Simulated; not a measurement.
TiRe: hydrostatic pressure series

These are results of an electronic-structure code, DFT PBEsol, scalar-relativistic, plane waves, PAW, not measurements. Settings: 420 eV cutoff, 14×14×14 k-mesh, Gaussian smearing of 0.10 eV, no spin polarisation.

Reference structure (relaxed):

```
Ti Re
1.0
     3.08344    0.00000    0.00000
     0.00000    3.08344    0.00000
     0.00000    0.00000    3.08344
Ti Re
1 1
Direct
  0.50000 0.50000 0.50000
  0.00000 0.00000 0.00000
```

Cell and atoms are relaxed at each pressure within the symmetry of the start, at zero temperature, so transitions that lower the symmetry aren't seen. The k-mesh given is that at zero pressure and may differ at others. a, b and c are the lengths of the cell vectors above.

Spin–orbit coupling is left out, which can shift energies with elements as heavy as these.

```tsv
P (GPa)	V (Å³/atom)	V/V0	a (Å)	b (Å)	c (Å)
-2	14.78	1.009	3.092	3.092	3.092
0	14.66	1.000	3.083	3.083	3.083
2	14.54	0.992	3.075	3.075	3.075
5	14.37	0.980	3.063	3.063	3.063
10	14.12	0.963	3.045	3.045	3.045
20	13.66	0.932	3.012	3.012	3.012
40	12.92	0.882	2.957	2.957	2.957
```

(1) What bulk modulus and pressure derivative fit these points?

Answers

(1) A third-order Birch–Murnaghan fit gives B0 = 246 GPa and B0' = 4.1.

Time and hardware: 7 of the runs behind this (inputs of 2 atoms) needed 8.5 to 18 s of wall time each (median 16 s), on one thread of Arm Neoverse V1 or Intel Xeon 6975P-C (Granite Rapids). Among them: PBEsol cell relaxation, 8.5 s. The hosts were shared, and the program was a development build.
